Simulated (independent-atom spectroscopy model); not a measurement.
Ag₃Sb: microprobe k-ratios

Material: Ag₃Sb, density 9.822 g/cm³ (from a cell in the Crystallography Open Database). Simulated microprobe data: single-scattering Monte Carlo (8000 tracks, Dirac elastic cross sections, Joy-Luo stopping), k-ratios against notional pure-element standards, absorption on the way out, no fluorescence or Coster-Kronig feeding. H to Be give no line.

Input settings:

```yaml
task: "epma"
elements: ["Ag", "Sb"]
counts: [3, 1]
density: 9.822   # g/cm^3
beam_energy: 25.0   # keV
take_off_angle: 52.5   # deg
```

Beam 25 keV at normal incidence, take-off angle 52.5°.

```csv
line,mass share (%),k-ratio,k / mass fraction,escaping fraction,mean depth (nm)
Ag Lα,72.7,0.723,1.00,0.77,400
Sb Lα,27.3,0.196,0.72,0.61,390
```

Run: 4.3 s of CPU time on 1 thread of Intel(R) Xeon(R) Processor @ 2.60GHz (shared host), peak memory 0.87 GiB. The time includes the standards where they had not yet been cached.
